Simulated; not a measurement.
## What DFT gives for LuB2Os3

```xyz
6
Lattice="5.6211 0.0000 0.0000 -2.8106 4.8680 0.0000 0.0000 0.0000 3.0289" Properties=species:S:1:pos:R:3 pbc="T T T"
Lu    0.0000    0.0000    0.0000
B    -0.0003    3.2455    0.0000
B     2.8103    1.6225    0.0000
Os    2.8106    0.0000    1.5144
Os    1.4053    2.4340    1.5144
Os   -1.4053    2.4340    1.5144
```

Level: r2SCAN, no spin polarisation; 500 eV; 5×5×8 Γ-centred mesh; cold occupations (width 0.1755 eV); the program, fixed geometry.

(1) What happens at the Fermi level?

(2) What is the formation energy?

(3) Give the Bader charges.

(4) Is the cell too large or too small?

Origin: a known structure type with other elements, at an estimated volume, so it need not be a known compound. Caveats: wide smearing.

Answers

(1) It is a metal, with about 3.3 states/eV a cell as the mean within 0.25 eV of the Fermi level, mostly Os d (84 %).

(2) -0.34 eV an atom against the elements' usual phases (free molecules for gases, crystals otherwise, with no correction for O₂ or N₂), so it is bound against them; other compounds may still compete. Relaxing would lower it.

(3) Bader charges in e: Lu +1.71, B -0.24, Os -0.41. In the mean Lu gives up most and Os takes most.

(4) The pressure is -13.2 GPa (compression positive), so with the atoms held at these fractions the cell would first shrink. The principal stresses -15.1, -15.1, -9.5 GPa differ, so its shape would change too.

Cost: the run behind this (6 atoms in its input) took 65 s of wall time on one thread (processor not recorded). The program was a development build.
